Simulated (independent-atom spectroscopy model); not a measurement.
# X-ray reflectivity of GaP / In / InP

Calculated: specular X-ray reflectivity by Parratt recursion with Névot-Croce roughness and Henke factors; no beam divergence or background; θ is the grazing angle of incidence, not 2θ. Photon energy 6930.3 eV; layers from the top.

| layer | density (g/cm³) | thickness (nm) | roughness of its top (nm) |
| --- | --- | --- | --- |
| GaP | 3.65 | 8.69 | 0.62 |
| In | 7.11 | 5.71 | 0.78 |
| InP | 4.81 | substrate | 0.69 |

```
θ (°)  log₁₀ R
  0.1    -0.01
 0.15    -0.02
  0.2    -0.03
 0.25    -0.04
  0.3    -0.08
 0.35    -0.23
  0.4    -0.71
 0.45    -1.48
  0.5    -1.85
 0.55    -1.61
  0.6    -1.56
 0.65    -1.66
  0.7    -1.90
 0.75    -2.28
  0.8    -2.84
 0.85    -3.68
  0.9    -3.89
 0.95    -3.66
    1    -3.75
 1.05    -3.99
  1.1    -3.92
 1.15    -3.62
  1.2    -3.44
 1.25    -3.39
  1.3    -3.46
 1.35    -3.66
  1.4    -4.02
 1.45    -4.70
  1.5    -6.88
 1.55    -4.91
  1.6    -4.54
 1.65    -4.46
  1.7    -4.55
 1.75    -4.75
  1.8    -4.98
 1.85    -5.10
  1.9    -5.08
 1.95    -5.09
    2    -5.21
 2.05    -5.48
  2.1    -6.03
 2.15    -6.94
  2.2    -6.17
 2.25    -5.76
  2.3    -5.63
 2.35    -5.65
  2.4    -5.79
 2.45    -6.07
  2.5    -6.47
 2.55    -6.85
```

The reflectivity stays below one half from 0.4° on. Away from its ends the grid shows 5 minima deeper than 0.02 in log₁₀ R, and log₁₀ R is -6.8 at 2.55°.
